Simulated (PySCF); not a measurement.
**What different calculations give for CH3Cl4Nb (SMILES [CH3][Nb]([Cl])([Cl])([Cl])[Cl])**

```
quantity                        value                   level  conditions
--------------------------  ---------  ----------------------  ----------
dipole moment                  1.21 D    PBE/def2-TZVP, PySCF         [1]
dipole moment                  1.52 D  ωB97X/def2-TZVP, PySCF         [1]
highest occupied level       -7.53 eV    PBE/def2-TZVP, PySCF         [1]
highest occupied level      -11.26 eV  ωB97X/def2-TZVP, PySCF         [1]
mean static polarisability  117 bohr³    PBE/def2-TZVP, PySCF         [1]
mean static polarisability  110 bohr³  ωB97X/def2-TZVP, PySCF         [1]
orbital gap                   2.91 eV    PBE/def2-TZVP, PySCF         [1]
orbital gap                   9.26 eV  ωB97X/def2-TZVP, PySCF         [1]
```

[1] gas phase, geometry B3LYP-D3(BJ)/def2-SVP.

Each value carries the errors of the level beside it; levels differ from row to row.
